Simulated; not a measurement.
Na2Se (anti-fluorite)

```
Na2Se
1.0
    0.00000     3.39131     3.39131
    3.39131     0.00000     3.39131
    3.39131     3.39131     0.00000
Na Se
2 1
Direct
  0.25000   0.25000   0.25000
  0.75000   0.75000   0.75000
  0.00000   0.00000   0.00000
```

In this cell atom 2 (Na, nearest neighbour Se at 2.937 Å; its periodic images, 4.8 Å or more away, move with it) is moved by s along Cartesian [110], unit vector (0.707, 0.707, 0.000); all other atoms and the cell stay fixed.

These are r2SCAN (plane waves to 500 eV, PAW, scalar-relativistic) values and carry that method's errors. k mesh 7×7×7 (Γ-centred), Fermi-Dirac smearing 0.05 eV. The energy includes the smearing's −TS. Stress and pressure are positive under compression. Na2Se was relaxed with its symmetry unable to fall. ΔE is measured from the undisplaced structure.

| s (Å) | ΔE (meV/cell) | P (GPa) |
|---|---|---|
| -0.880 | … | … |
| -0.704 | 616 | 2.85 |
| -0.528 | 322 | 1.54 |
| -0.352 | 135 | 0.66 |
| -0.176 | 33 | 0.16 |
| 0.000 | 0 | 0.00 |
| 0.176 | 33 | 0.16 |
| 0.352 | 135 | 0.66 |
| 0.528 | 322 | 1.54 |
| 0.704 | 616 | 2.85 |
| 0.880 | … | … |

**Question.** What belongs in the gaps?

**Answer.** 
- -0.880, ΔE (meV/cell): 1046
- -0.880, P (GPa): 4.67
- 0.880, ΔE (meV/cell): 1046
- 0.880, P (GPa): 4.67

(For displaced atoms, the force is minus the slope of the energy, and its curvature is a force constant, which sets phonon frequencies.)
